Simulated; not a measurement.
**Trial inputs on HgPt**

The reference input for the program (plane-wave DFT with PAW):

```yaml
crystal:
  lattice:
    - [2.971, 0.0, 0.0]
    - [0.0, 2.971, 0.0]
    - [0.0, 0.0, 3.825]
  atoms:
    - { symbol: Hg, position: [0.0, 0.0, 0.0] }
    - { symbol: Pt, position: [0.5, 0.5, 0.5] }
basis:
  ecutwfc: 420
kpoints:
  mp_grid: { grid: [6, 6, 4] }
hamiltonian:
  xc: pbe
scf:
  occupations: { method: gaussian, width: 0.1 }
output:
  forces: true
  stress: true
  eigenvalues: true
```

Command:

```bash
dft run input.yaml --threads 1 --pin off --max-ram 1331MiB --backend cpu --events-out ev --progress --plain --runs-dir out
```

The run converges in 6 SCF iterations on 30 irreducible k-points: pressure 11.90 GPa, no gap. 

Settings here are deliberately varied, not converged. Each trial's input is given as a difference from the reference's; energies are extrapolated to zero smearing where there is one, and pressure is positive in compression.

**Question.** Trial 1 (origin moved):

```diff
 crystal:
   atoms:
-    - { symbol: Hg, position: [0.0, 0.0, 0.0] }
-    - { symbol: Pt, position: [0.5, 0.5, 0.5] }
+    - { symbol: Hg, position: [0.76, 0.552, 0.749] }
+    - { symbol: Pt, position: [1.26, 1.052, 1.249] }
 hamiltonian:
+  dispersion: d4
 scf:
+  n_extra_bands: 3
+  max_iter: 30
+  convergence: { dr2_threshold: "1e-9 eV" }
```

What happens?

**Answer.** The run converges in 7 SCF iterations on 30 irreducible k-points: pressure 6.10 GPa, no gap. It took 1.9 s. It warns that the SCF threshold is loose for the stress.

**Question.** Trial 2:

```diff
 basis:
-  ecutwfc: 420
+  ecutrho_ratio: 6
 scf:
+  lower_state_search: "off"
```

What happens?

**Answer.** The run converges in 6 SCF iterations on 30 irreducible k-points: energy 0.01 meV per atom above the reference, pressure 11.90 GPa, no gap. It took 1.8 s.

**Question.** Trial 3:

```diff
 hamiltonian:
-  xc: pbe
+  xc: revpbe
+  dispersion: d3bj
+relax:
+  adjacent_minimum: "off"
+  f_tol: 0.02
+  max_steps: 5
```

What happens?

**Answer.** The relaxation ends after 1 step and 6 SCF iterations, 0.00 meV per atom in free energy under its start, at 16.88 Å³/atom: pressure 2.36 GPa, no gap. It took 3.4 s. It warns that the SCF threshold is loose for the stress.

**Question.** Trial 4:

```diff
 hamiltonian:
+  hubbard: { sites: [{ species: Pt, l: d, u_eff: 2.6 }] }
 scf:
+  eigensolver: { real_solve: false }
+  max_iter: 100
```

How does this run end?

**Answer.** The run converges in 7 SCF iterations on 30 irreducible k-points: pressure 12.07 GPa, no gap. It took 4.9 s. It warns that the count of filled bands differs between k-points. Under a U the state reached may not be the lowest.

**Question.** Trial 5:

```diff
 basis:
-  ecutwfc: 420
+  ecutwfc: "0.4 keV"
 kpoints:
-  mp_grid: { grid: [6, 6, 4] }
+  mp_grid: { grid: [2, 2, 2] }
 hamiltonian:
+  dispersion: d3bj
 scf:
+  n_extra_bands: 5
+  max_iter: 83
+relax:
+  adjacent_minimum: "off"
+  f_tol: 0.008
+  max_steps: 30
+  cell: {}
```

How does this run end?

**Answer.** The program refuses the input:

```text
Error: YAML parse error: error: line 10 column 12: unknown unit factor `keV`
```

Next try, with these keys changed back:

```diff
 basis:
-  ecutwfc: "0.4 keV"
+  ecutwfc: 420
```

The relaxation ends after 8 steps and 38 SCF iterations, 60.3 meV per atom in free energy under its start, at 18.21 Å³/atom: pressure 0.00 GPa, no gap. It took 8.2 s.

**Question.** Trial 6:

```diff
 kpoints:
-  mp_grid: { grid: [6, 6, 4] }
+  mp_grid: { grid: [4, 4, 2] }
 scf:
-  occupations: { method: gaussian, width: 0.1 }
+  occupations: { method: fixed }
+  max_iter: 69
```

What happens?

**Answer.** It warns that the bands looked metallic on the way. The run stops unconverged after 69 SCF iterations:

```text
Error: did not converge after 69 iterations: dr2 = 7.63e-2 (threshold 1.00e-7), under the density mixer `msr1`, which `scf.mixing.algorithm: auto` chose by the deck's other keys (type `scf.mixing.algorithm: msr1` to keep it); at k-index 10, counted from 0 in this SCF's own list of k-points …
```

Next try, with these keys changed back:

```diff
 scf:
-  occupations: { method: fixed }
+  occupations: { method: gaussian, width: 0.1 }
```

The run converges in 6 SCF iterations on 12 irreducible k-points: energy 1.66 meV per atom above the reference, pressure 12.06 GPa, no gap. It took 1.5 s.

Hardware used for the timed runs behind this: one thread of Intel Xeon Platinum 8259CL (Skylake/Cascade Lake). The hosts were shared with other jobs. The program was a development build.
